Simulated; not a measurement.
A: hypothetical BAs (rock salt), a = b = c = 4.614 Å, α = β = γ = 90.00°
B: hypothetical Au (diamond), a = b = c = 6.162 Å, α = β = γ = 90.00°
C: hypothetical Pd (diamond), a = b = c = 5.8092 Å, α = β = γ = 90.00°

Scan: energy against volume (even scaling of the relaxed cell, symmetry kept). All come from one method, each on a k mesh of its own. All were relaxed with their symmetry unable to fall. Au was placed on the diamond prototype; in this space group it isn't among the measured cells at hand, so it is a hypothetical phase, unless it forms under other conditions; the measured ambient cells at hand have space group No. 225. BAs was placed on the rocksalt prototype; in this space group it isn't among the measured cells at hand, so it is a hypothetical phase, unless it forms under other conditions; the measured ambient cells at hand have space group No. 216. Pd is run without spin polarisation. Pd was placed on the diamond prototype; in this space group it isn't among the measured cells at hand, so it is a hypothetical phase, unless it forms under other conditions; the measured ambient cells at hand have space group No. 225. Spin-orbit coupling is left out.

Order them by bulk modulus (fitted) (highest first) at the level PBE (plane waves to 420 eV, PAW, scalar-relativistic).

A (129 GPa), C (65.9 GPa), B (52.8 GPa)

(A scan under strain: stresses follow from slopes of the energy per volume, elastic moduli from its curvatures.)
